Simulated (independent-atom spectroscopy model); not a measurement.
# X-ray reflectivity of Cu / TiN / La / SrTiO₃

Calculated: specular X-ray reflectivity by Parratt recursion with Névot-Croce roughness and Henke factors; no beam divergence or background; θ is the grazing angle of incidence, not 2θ. Photon energy 6930.3 eV; layers from the top.

```
 layer  density (g/cm³)  thickness (nm)  roughness of its top (nm)
    Cu             8.27            4.33                       0.79
   TiN             4.86            29.2                       0.82
    La             5.36            2.58                       0.15
SrTiO₃             5.12       substrate                       0.86
```

(θ (°), log₁₀ R): (0.080, -0.01), (0.110, -0.01), (0.140, -0.01), (0.170, -0.01), (0.200, -0.02), (0.230, -0.02), (0.260, -0.03), (0.290, -0.04), (0.320, -0.05), (0.350, -0.11), (0.380, -0.29), (0.410, -0.47), (0.440, -0.59), (0.470, -0.78), (0.500, -0.86), (0.530, -0.92), (0.560, -1.10), (0.590, -1.26), (0.620, -1.28), (0.650, -1.34), (0.680, -1.53), (0.710, -1.72), (0.740, -1.74), (0.770, -1.77), (0.800, -1.93), (0.830, -2.18), (0.860, -2.29), (0.890, -2.26), (0.920, -2.34), (0.950, -2.61), (0.980, -2.91), (1.010, -2.89), (1.040, -2.84), (1.070, -3.02), (1.100, -3.45), (1.130, -3.69), (1.160, -3.45), (1.190, -3.45), (1.220, -3.78), (1.250, -4.33), (1.280, -3.99), (1.310, -3.75), (1.340, -3.85), (1.370, -4.24), (1.400, -4.32), (1.430, -3.98), (1.460, -3.88), (1.490, -4.02), (1.520, -4.31), (1.550, -4.34)

The reflectivity stays below one half from 0.41° on. Away from its ends the grid shows 5 minima deeper than 0.02 in log₁₀ R, and log₁₀ R is -4.3 at 1.55°.
